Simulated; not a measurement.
GeSb₂Te₄:
```
CELL_PARAMETERS angstrom
      2.13103     1.23035    13.87108
     -2.13103     1.23035    13.87108
      0.00000    -2.46070    13.87108
ATOMIC_POSITIONS crystal
  Ge 0.00000 0.00000 0.00000
  Sb 0.42197 0.42197 0.42197
  Sb 0.57803 0.57803 0.57803
  Te 0.12947 0.12947 0.12947
  Te 0.87053 0.87053 0.87053
  Te 0.29296 0.29296 0.29296
  Te 0.70704 0.70704 0.70704
```

Relaxed with r²SCAN+D4. Special points in fractions of this cell's reciprocal vectors: Γ (0.000, 0.000, 0.000); T (0.500, 0.500, 0.500); H2 (0.828, 0.172, 0.500); H0 (0.500, -0.172, 0.172); L (0.500, 0.000, 0.000); S0 (0.336, -0.336, 0.000); S2 (0.664, 0.000, 0.336); F (0.500, 0.000, 0.500).

Problem. List the band energies nearest the valence-band maximum at these points for the unnamed program at the r²SCAN+D4 with spin–orbit coupling level (PAW).

Solution. In eV from the valence-band maximum; about four levels below and three above (degenerate sets whole), none deeper than 8.9 eV; points with the same levels are listed once.

```csv
k,below,above
Γ,-0.71 -0.71 -0.20 -0.20,0.23 0.23 0.57 0.57
T,-1.13 -1.13 0.00 0.00,0.09 0.09 0.58 0.58
H2,-1.24 -1.24 -0.88 -0.88,1.05 1.05 1.40 1.40
L,-1.54 -1.54 -0.93 -0.93,0.68 0.68 1.04 1.04
S0,-1.16 -1.16 -0.93 -0.93,1.14 1.14 1.22 1.22
F,-1.45 -1.45 -0.63 -0.63,0.49 0.49 0.91 0.91
```

Space group R-3m. The cell was relaxed with r²SCAN+D4 under the symmetry of its start.

Potentials: the later of the program's two PAW sets.
